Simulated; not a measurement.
WN4Si2:
```yaml
crystal:
  lattice:
    - [2.91401, 0.00000, 0.00000]
    - [-1.45700, 2.52361, 0.00000]
    - [0.00000, 0.00000, 40.00000]
  atoms:
    - { symbol: N, position: [0.33333, 0.66667, 0.41234] }
    - { symbol: Si, position: [0.66667, 0.33333, 0.42495] }
    - { symbol: N, position: [0.66667, 0.33333, 0.46864] }
    - { symbol: W, position: [0.00000, 0.00000, 0.50000] }
    - { symbol: N, position: [0.66667, 0.33333, 0.53136] }
    - { symbol: Si, position: [0.66667, 0.33333, 0.57505] }
    - { symbol: N, position: [0.33333, 0.66667, 0.58766] }
```
Free-standing layer in the xy plane with vacuum along z and no interaction between images.

Relaxed with PBE. Special points in fractions of this cell's reciprocal vectors: Γ (0.000, 0.000, 0.000); M (0.500, 0.000, 0.000); K (0.333, 0.333, 0.000).

Question: List the band energies nearest the valence-band maximum at these points for PBE with spin–orbit coupling in a plane-wave PAW code.

Answer: In eV from the valence-band maximum; about four levels below and three above (degenerate sets whole), none deeper than 8.9 eV; points with the same levels are listed once.

```json
[
 {"k": "Γ", "below": "-2.63 -2.63 0.00 0.00", "above": "2.70 2.70 3.06 3.06"},
 {"k": "M", "below": "-2.17 -2.17 -1.24 -1.24", "above": "2.21 2.21 2.71 2.71"},
 {"k": "K", "below": "-2.53 -2.44 -0.50 -0.09", "above": "2.03 2.04 4.29"}
]
```

Space group P-6m2 (MA2Z4 (prismatic core, outer Z over the empty site)-type). The layer was typed in or built on a layer type; whether it exists free-standing was not checked. Symmetry was held in the PBE relaxation; whether a distortion lowers the energy is not shown. No spin polarisation was allowed.

Potentials: the later of the program's two PAW sets.
